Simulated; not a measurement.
This cell of Ni₂Si (Co2Si type, space group Pnma) is off equilibrium:

```yaml
crystal:
  lattice:
    - [5.11831, 0.00000, 0.00000]
    - [0.00000, 3.80448, 0.00000]
    - [0.00000, 0.00000, 7.21542]
  atoms:
    - { symbol: Ni, position: [0.53834, 0.25000, 0.79985] }
    - { symbol: Ni, position: [0.03834, 0.25000, 0.70015] }
    - { symbol: Ni, position: [0.46166, 0.75000, 0.20015] }
    - { symbol: Ni, position: [0.96166, 0.75000, 0.29985] }
    - { symbol: Ni, position: [0.16858, 0.25000, 0.05975] }
    - { symbol: Ni, position: [0.66858, 0.25000, 0.44025] }
    - { symbol: Ni, position: [0.83142, 0.75000, 0.94025] }
    - { symbol: Ni, position: [0.33142, 0.75000, 0.55975] }
    - { symbol: Si, position: [0.71746, 0.25000, 0.11607] }
    - { symbol: Si, position: [0.21746, 0.25000, 0.38393] }
    - { symbol: Si, position: [0.28254, 0.75000, 0.88393] }
    - { symbol: Si, position: [0.78254, 0.75000, 0.61607] }
```

The numbers are results of PBE (plane waves to 420 eV, PAW, scalar-relativistic), not measurements. k mesh 8×10×6 (Γ-centred), Fermi-Dirac smearing 0.05 eV. Energies are smeared free energies. Compression counts positive. Ni2Si is run without spin polarisation. Ni2Si was relaxed with its symmetry unable to fall. Relaxed Ni2Si has the space group of a phase filed in the COD or a table of measured cells, and wasn't matched to it further.

Give the stress tensor in GPa and the pressure.


```
   -8.5      0.0      0.0
    0.0    -10.8      0.0
    0.0      0.0    -10.6
```
The pressure, a third of the trace, is -9.9 GPa.

It is the relaxed cell scaled evenly to V/V₀ = 1.060, atoms relaxed where free. What is its energy relative to the relaxed cell?

22 meV/atom.

(Under strain, the slope of the energy per volume gives the stress and its curvature an elastic modulus.)
